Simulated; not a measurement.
KNbO$_{3}$ (tetragonal-perovskite type, space group P4mm)

```
CELL_PARAMETERS angstrom
      3.99247     0.00000     0.00000
      0.00000     3.99247     0.00000
      0.00000     0.00000     4.22404
ATOMIC_POSITIONS crystal
  Nb 0.50000 0.50000 0.45872
  K  0.00000 0.00000 0.94107
  O  0.50000 0.50000 0.89275
  O  0.50000 0.00000 0.40673
  O  0.00000 0.50000 0.40673
```

The slice is a (010) plane (indices of the conventional cell) through the point (0.500, 0.000, 0.407) (fractional), spanned by u = [100] and v = [001] in vectors of this cell: u (3.99 Å) and v (4.22 Å, at 90° to u). It covers one period; positions are fractions (u, v).

Computed with PBE (plane waves to 420 eV, PAW, scalar-relativistic). k mesh 8×8×8. Inside the PAW spheres the values are not all-electron values, and peaks at nuclei hang on which shells count as valence. KNbO3 is run without spin polarisation. KNbO3 was relaxed with its symmetry unable to fall. This is a high-temperature form of KNbO3.

Around which element is the density of the highest valence band (whole band, smooth part) largest on this plane?

O. Mean over a disc round each atom, of radius 0.45 times the shortest bond: O 0.245, K 0.002 e/Å³.

Around which element is the density of the lowest conduction band (whole band as if filled, smooth part) largest on this plane?

O. Mean over a disc round each atom, of radius 0.45 times the shortest bond: O 0.043, K 0.001 e/Å³.

Sketch the density of the lowest conduction band (whole band as if filled, smooth part) on this plane as a map.


```
|+*@@#=:.               .:=#@@*|
|%@@@*-:.               .:-*@@@|
|@@%#=:.                 .:=#%@|
|#*+=-..                 ..-=+*|
|==-:..                   ..:-=|
|::...                     ...:|
|..                           .|
|                              |
|                              |
|                              |
|                              |
|                              |
|                              |
|                              |
|                              |
|                              |
|                              |
|                              |
|                              |
|                              |
|                              |
|                              |
|                              |
|                              |
|                              |
|                              |
|....                       ...|
|::::..                   ..:::|
|:---:..                 ..:---|
|.:++=:.                 .:=++:|
| :*#*-:.               .:-*#*:|
|.-#@#=:.               .:=#@#-|
```
Scale: ten equal steps from 0.000 (start of ' ') to 0.092 (end of '@'), in the order ' .:-=+*#%@'. Values: density of the lowest conduction band (whole band as if filled, smooth part) in e/Å³. The map has 30 points along u (one character each, u = 0 at the left) and 32 along v (v = 0 in the bottom row).
